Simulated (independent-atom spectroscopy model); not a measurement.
**NdMg₂: X-ray fluorescence**

Material: NdMg₂, density 3.943 g/cm³ (from a cell in the Crystallography Open Database). Simulated primary fluorescence of a thick homogeneous sample (Sherman equation, xraylib cascade cross sections); no secondary enhancement or detector response. Only a fixed set of main lines is modelled (Kα, Kβ; from Sc Lℓ, Lη, Lα, Lβ1-4,6,15, Lγ1-3; from Gd Mα and Mβ, which are rough), and Siegbahn partners within 80 eV are merged at their weighted mean. Lines under 1 keV or 0.3 % are left out.

Input settings:

```yaml
task: "xrf"
elements: ["Nd", "Mg"]
counts: [1, 2]
density: 3.943   # g/cm^3
photon_energy: 22.163   # keV
incidence_angle: 45   # deg
take_off_angle: 45   # deg
```

Conditions: 22.163 keV photons, incidence 45°, take-off 45° from the surface.

```tsv
energy (keV)	assignment	relative intensity	depth (μm)
4.633	Nd Lℓ	3.0	5.1
5.146	Nd Lη	1.6	6.6
5.228	Nd Lα1,2	100.0	6.9
5.722	Nd Lβ1	74.2	8.5
5.723	Nd Lβ4	17.0	8.5
5.829	Nd Lβ3	26.5	8.9
5.893	Nd Lβ6	1.2	9.1
6.090	Nd Lβ2,15	23.5	9.8
6.604	Nd Lγ1	7.5	5.1
6.894	Nd Lγ2,3	5.0	4.3
```

The depth is the 1/e sampling depth of each line in this geometry.

No peak is listed for Mg: its lines are not excited, lie outside the range or fall under the cut.
